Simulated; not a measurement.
An input:

Input:
```yaml
crystal:
  lattice:
    - [0.0, 4.2263434223, 4.3191182828]
    - [2.4788558715, 0.0, 4.3191182828]
    - [2.4788558715, 4.2263434223, 0.0]
  atoms:
    - { symbol: Ti, position: [0.75, 0.75, 0.75] }
    - { symbol: Ti, position: [0.5, 0.5, 0.5] }
    - { symbol: Ge, position: [0.080476884, 0.419523116, 0.080476884] }
    - { symbol: Ge, position: [0.419523116, 0.080476884, 0.419523116] }
    - { symbol: Ge, position: [0.169523116, 0.830476884, 0.169523116] }
    - { symbol: Ge, position: [0.830476884, 0.169523116, 0.830476884] }
kpoints:
  mp_grid: { grid: [11, 11, 11] }
basis: { xc_grid: 2 }
hamiltonian:
  xc: lda
  pseudopotentials: { kind: paw }
scf:
  occupations: { method: gaussian, width: 0.05 }
relax:
  f_tol: 0.002
  max_steps: 60
  cell: { stress_tol: 0.015 }
output: { eigenvalues: true }
```

Q: How many symmetry operations and irreducible k-points will the run report?

A: 8 operations, 216 of 1331 k-points.

Q: With a cutoff of 420 eV, how many plane waves at Γ?

A: 1753.

It took roughly 6 core-minutes on shared server cores.

Space group Fddd. The first step of the workflow began from a Materials Project structure, measured or hypothetical; the Crystallography Open Database files this formula in space group No. 70, but the cells were not matched. Whether it is the stable phase at ambient conditions was not checked. The LDA relaxation kept the symmetry of its start; whether a distortion lowers the energy is not shown. The run is not spin-polarised.

Potentials: the later of the program's two PAW sets.

The program is a plane-wave DFT code.
